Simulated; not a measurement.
Al2ZnTe4 in space group I-4 (No. 82; Al on 2d, Al on 2b, Zn on 2a, Te on 8g), PBEsol (plane waves, PAW). The conduction-band minimum lies at M, with 1 equivalent valley. Second derivatives d²E/dk² of the lowest band at one valley (eV·Å²), along Cartesian directions:

```json
[
 {"direction": "[100]", "d²E/dk²": "18.97"},
 {"direction": "[010]", "d²E/dk²": "18.97"},
 {"direction": "[001]", "d²E/dk²": "35.07"},
 {"direction": "[110]", "d²E/dk²": "19.02"},
 {"direction": "[101]", "d²E/dk²": "26.93"},
 {"direction": "[011]", "d²E/dk²": "26.93"}
]
```

Question: Find the principal effective masses, the density-of-states mass and the conductivity mass.

Answer: Off-diagonal terms follow from H_xy = H[110] − (H_xx + H_yy)/2, and m*/mₑ = 7.620 eV·Å² over each eigenvalue: 0.22, 0.40, 0.40. One valley's DOS mass (m₁m₂m₃)^(1/3) = 0.33, conductivity mass 3/(Σ 1/mᵢ) = 0.31 mₑ.

Question: What effective density of states Nc follows at 300 K for parabolic valleys?

Answer: Nc = 2.509e19 × 1 × (0.33)^(3/2) ≈ 4.8e18 cm⁻³.

The first step of the workflow began from a Materials Project structure, measured or hypothetical; the Crystallography Open Database files this formula in space group No. 82, but the cells were not matched. Its standing as an ambient phase is unchecked. The cell was relaxed with PBEsol under the symmetry of its start; its stability against distortions is not shown here. Spin–orbit coupling is left out wherever it is not named.

Potentials: the later of the program's two PAW sets.

Edges and masses are those of Kohn–Sham bands, whose gap is no quasiparticle gap.
